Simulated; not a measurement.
CaSe (rock salt, Fm-3m) at seven volumes, DFT-HSE06 with PAW potentials, scaled uniformly. One row is withheld.

```tsv
V (Å³/atom)	P (GPa)	gap on the k-mesh (eV)
23.866	?	?
24.653	3.56	2.84
25.440	1.64	2.93
26.227	0.00	3.01
27.014	-1.41	3.08
27.800	-2.62	3.14
28.587	-3.66	3.20
```

Problem. Fit the shown pressures and predict the withheld one.

Solution. P = (3/2)B₀(x^(7/2) − x^(5/2))[1 + (3/4)(B′ − 4)(x − 1)] with x = (V₀/V)^(2/3). Least squares on the six rows gives V₀ = 26.226 Å³/atom, B₀ = 50.7 GPa, B′ = 4.10. At V = 23.866, x = 1.0649 and P = 5.80 GPa. The run itself gave 5.80 GPa.

Problem. Do the same for the gap.

Solution. A parabola in y = ln(V/V₀) gives E_g = 3.01 + (2.5)y + (-3.6)y² eV; at y = -0.0943 that is 2.74 eV. The run gave 2.74 eV.

The HSE06 relaxation kept the symmetry of its start. Spin–orbit coupling is left out wherever it is not named.

Potentials: the later of the program's two PAW sets.
